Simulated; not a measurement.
Data sheet: AlPd (DFT)

AlPd (rock salt, Fm-3m), a = b = c = 5.068 Å, α = β = γ = 90.00°; the cell used has 2 atoms.

Space group Fm-3m (No. 225), rock salt; conventional cell a = 5.0678 Å, b = 5.0678 Å, c = 5.0678 Å, α = 90.00°, β = 90.00°, γ = 90.00°.

Method: the unnamed program at the PBEsol level (PAW). The cell and atoms are relaxed at this level. Other levels are named where they apply.

Cell and energy:

```json
{
  "volume_per_atom": "16.27 Å³",
  "density": "6.81 g/cm³",
  "Formation energy from the elements (no fitted shifts)": "-0.39 eV/atom"
}
```

Electronic structure:

```json
{
  "electronic_character": "metallic (no gap)",
  "Density of states at the Fermi level": "0.31 states/eV per atom (mean over ±0.08 eV)",
  "Gap with spin–orbit coupling": "none (metallic)"
}
```

Mechanics:

```json
{
  "Bulk modulus (Birch–Murnaghan fit)": "1220 kbar",
  "Pressure derivative B′": "4.6",
  "Elastic constants (relaxed ions, GPa)": "C11 = 235, C12 = 66.6, C44 = -16.9",
  "mechanical_stability": "unstable (C has a negative eigenvalue)"
}
```

Phonons:

```json
{
  "highest_zone_centre_frequency": "230 cm^-1",
  "zone_centre_stability": "no imaginary mode at Γ"
}
```

The start of the workflow was typed in or built on a structure type; neither database checked (COD, Materials Project) lists it. Its standing as an ambient phase is unchecked. The cell was relaxed with PBEsol under the symmetry of its start. The run is not spin-polarised. As this level gives no gap, shear constants depend on the k-mesh and smearing (Fermi–Dirac, 0.1 eV here). As this level gives no gap, phonon frequencies hold no LO–TO term and depend on the k-mesh and smearing (Fermi–Dirac, 0.1 eV here). The references are the lowest solids computed at this level, not always the standard phases. Scalar-relativistic: spin–orbit coupling is off unless named, which matters more the heavier the elements.

Potentials: the earlier of the program's two PAW sets. The files were generated under PBE; for other functionals the program regenerates the frozen cores, and for LDA and PBEsol the local potential too.
